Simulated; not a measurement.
**AcP2 in the fluorite structure**

The computed numbers are results of PBEsol, scalar-relativistic (no spin polarisation) in a plane-wave PAW code at 600 eV, 8×8×8 k-mesh, Gaussian smearing of 0.05 eV; PAW files: the program's generated set soft_2.

```xyz
3
Lattice="0.0000 3.4728 3.4728 3.4728 0.0000 3.4728 3.4728 3.4728 0.0000" Properties=species:S:1:pos:R:3 pbc="T T T"
Ac    0.0000    0.0000    0.0000
P     1.7364    1.7364    1.7364
P     5.2092    5.2092    5.2092
```

This is a trial structure made by placing the elements on a prototype's sites, so it needn't be the stable form.

The run above is the reference. The same cell was run again with other input settings; several of them aren't fit for production, so the rows show the settings' effect and aren't properties of the material.

| keys changed | outcome | ΔE (meV/atom) | P (GPa) | gap on the mesh (eV) | cell moment (μB) | largest force component (eV/Å) | SCF iterations | rough core-seconds | new warnings |
| --- | --- | --- | --- | --- | --- | --- | --- | --- | --- |
| none (reference) | converged | 0.0 | 0.0 | metal | – | 0.000 | – | – | – |
| scf.occupations.method: "gaussian" → "fermi_dirac"; scf.occupations.width: 0.05 → 0.01; hamiltonian.xc: "pbesol" → "revpbe" | converged | – | 3.7 | metal | – | 0.000 | 7 | 6 | – |
| hamiltonian.pseudopotentials: {"kind": "paw", "source": "jth"}; scf.mixing.algorithm: "broyden"; scf.mixing.beta: 0.7; basis.ecutwfc: 600 → "550 eV" | refused | – | – | – | – | – | 0 | 0.1 | – |
| scf.mixing.preconditioner: "kerker_dos"; basis.ecutrho_ratio: 5 → 12; hamiltonian.dispersion: "d3bjatm" | converged | – | -3.7 | metal | – | 0.000 | 8 | 18 | – |
| scf.occupations.method: "gaussian" → "cold"; scf.occupations.width: 0.05 → 0.001 | converged | 0.2 | 0.0 | metal | – | 0.000 | 6 | 6 | – |
| crystal.symmetry: {"detect": false} | converged | 0.0 | 0.0 | metal | – | 0.000 | 8 | 100 | – |
| basis.ecutwfc: 600 → "600 eV" | converged | 0.0 | 0.0 | metal | – | 0.000 | 8 | 6 | – |

These changes also left energy (to 0.1 meV/atom), pressure, gap, moment and forces as in the reference: scf.mixing.preconditioner: "none".

ΔE is the energy with the smearing extrapolated to zero. It is left out where the change alters the Hamiltonian or the spin treatment. The varied runs start from atomic densities (corrected by the program's trained start where that serves), with the default search for lower states unless a row changes it.

- Message for «hamiltonian.pseudopotentials: {"kind": "paw", "source": "jth"}; scf.mixing.algorithm: "broyden"; scf.mixing.beta: 0.7; basis.ecutwfc: 600 → "550 eV"»: inconsistent input (hamiltonian.pseudopotentials.source, hamiltonian.xc, hamiltonian.pseudopotentials.xc_functional): this build's library has no table of `source: jth` for `kind: paw` and the PBEsol files: it has one for `kind: paw` and the PBE files, or for `kind: paw` and the LDA files. Leave `source` out

Q: What happens with these changes: scf.occupations.method: "gaussian" → "methfessel_paxton"; scf.occupations.width: 0.05 → 0.005; basis.ecutrho_ratio: 5 → 12; scf.n_extra_bands: 1?

A: outcome converged, ΔE (meV/atom) 0.2, P (GPa) 0.0, gap on the mesh (eV) metal, largest force component (eV/Å) 0.000, SCF iterations 7, rough core-seconds 11.

Q: What happens with these changes: hamiltonian.xc: "pbesol" → "r2scan"; hamiltonian.pseudopotentials: {"kind": "nc", "accuracy": "standard"}?

A: outcome converged, P (GPa) 3.7, gap on the mesh (eV) metal, largest force component (eV/Å) 0.000, SCF iterations 8, rough core-seconds 12, new warnings cutoff below recommended; pbe made norm conserving files.

Changing scf.mixing.preconditioner only steers the path to self-consistency, so the energy stays within 0.5 meV/atom.

Other pseudopotential files need their own cutoff; where it is too low, pressure and moments show the cutoff and not the files.

The pair part of a dispersion correction pulls inward (a three-body part mostly pushes out), and in metals and ionic crystals with large ions it often overbinds.

Of the reference: For elements this heavy, spin–orbit coupling would shift levels and gaps; it isn't included here. The cell is a metal with an odd number of electrons, and spin polarisation wasn't tried.

Hardware for the timed runs behind this: 4 threads of Intel Xeon Platinum 8259CL (Skylake/Cascade Lake). The hosts were shared with other jobs. The program was a development build.
